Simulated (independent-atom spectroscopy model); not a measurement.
Calculated: angle-resolved photoelectron peak ratio of a uniform film on a substrate, with effective attenuation lengths from TPP-2M inelastic mean free paths (nominal band gaps) corrected for elastic scattering by the single-scattering albedo, Dirac-Hartree-Slater cross sections, magic-angle geometry in the dipole approximation. Angles are from the surface normal. Film MgO (3.33 g/cm³) on GaN (6.15 g/cm³), photon energy 1486.7 eV, peaks Mg 1s (film) and Ga 2p3/2 (substrate).

Attenuation lengths: 0.561 nm for the film peak in the film, 0.946 nm for the substrate peak in the film and 0.707 nm in the substrate.

Problem. The model is R = R∞·[1 − exp(−d/(L_f cos θ))]/exp(−d/(L_s cos θ)), with L_f and L_s the lengths of the film and substrate peaks in the film, and R∞ = 0.4802 the ratio of the two bulk signals. How thick is the film?

| emission angle (°) | film/substrate ratio |
| --- | --- |
| 0 | 5.99 |
| 10 | 6.23 |
| 20 | 7.07 |
| 30 | 8.93 |
| 40 | 13.1 |
| 45 | 17.3 |
| 50 | 24.8 |
| 55 | 40.0 |

Solution. d = 2.4 nm. At normal emission 1 − exp(−d/L_f) = 0.986 and exp(−d/L_s) = 0.0791, which gives R ≈ 5.99.
